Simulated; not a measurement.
According to plane-wave PAW PBEsol, V$_{2}$CdO$_{6}$ in the monoclinic phase (C2/m; Pearson symbol mS18) relaxes to a = 10.077 Å, b = 3.572 Å, c = 7.105 Å, β = 101.6°. Cd has 6 nearest neighbours from 2.22 Å (octahedral). Against the elements it lies at -2092 meV/atom, with no fitted shifts.

It is gapped at this level: 2.54 eV (direct). The screened hybrid HSE06 puts the gap at 4.10 eV. Gap from PBEsol with spin–orbit coupling: 2.53 eV. The electron mass is 1.8, 4.8, 13 mₑ (principal values). The hole mass is 1.3, 3.1, 8.4 mₑ (principal values).

Born charges are V +4.45, Cd +2.89, O -2.45 to -1.51 e. Bader charges are V +2.19, Cd +1.38, O -1.08 to -0.85 e.

The first step of the workflow began from a Materials Project structure, measured or hypothetical; the Crystallography Open Database files this formula in space group No. 12, but the cells were not matched. Whether it is the stable phase at ambient conditions was not checked. The cell was relaxed with PBEsol under the symmetry of its start; whether a distortion lowers the energy is not shown. No spin polarisation was allowed. No Hubbard U is applied. The references are the lowest solids computed at this level, not always the standard phases (solids in place of the gases). Spin–orbit coupling is left out wherever it is not named.

Potentials: the later of the program's two PAW sets.
